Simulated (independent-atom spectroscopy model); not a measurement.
**X-ray reflectivity of CoSi₂ / SrTiO₃ / MgF₂ / InP**

Model calculation of the specular X-ray reflectivity by Parratt recursion with Névot-Croce roughness and Henke factors; no beam divergence or background; θ is the grazing angle of incidence, not 2θ. Photon energy 10000 eV; layers from the top.

| layer | density (g/cm³) | thickness (nm) | roughness of its top (nm) |
| --- | --- | --- | --- |
| CoSi₂ | 4.71 | 29.2 | 0.59 |
| SrTiO₃ | 4.61 | 19.2 | 1 |
| MgF₂ | 2.94 | 10.5 | 0.66 |
| InP | 4.81 | substrate | 0.35 |

(θ (°), log₁₀ R): (0.060, -0.01), (0.070, -0.01), (0.080, -0.02), (0.090, -0.02), (0.100, -0.02), (0.110, -0.02), (0.120, -0.03), (0.130, -0.03), (0.140, -0.03), (0.150, -0.04), (0.160, -0.04), (0.170, -0.04), (0.180, -0.05), (0.190, -0.06), (0.200, -0.06), (0.210, -0.08), (0.220, -0.09), (0.230, -0.12), (0.240, -0.17), (0.250, -0.34), (0.260, -0.53), (0.270, -0.59), (0.280, -1.21), (0.290, -1.08), (0.300, -0.86), (0.310, -1.06), (0.320, -1.53), (0.330, -1.54), (0.340, -1.37), (0.350, -1.46), (0.360, -1.73), (0.370, -1.84), (0.380, -1.76), (0.390, -1.76), (0.400, -1.87), (0.410, -1.94), (0.420, -1.92), (0.430, -1.96), (0.440, -2.19), (0.450, -2.51)

The reflectivity stays below one half from 0.25° on. Away from its ends the grid shows 4 minima deeper than 0.02 in log₁₀ R, and log₁₀ R is -2.5 at 0.45°.
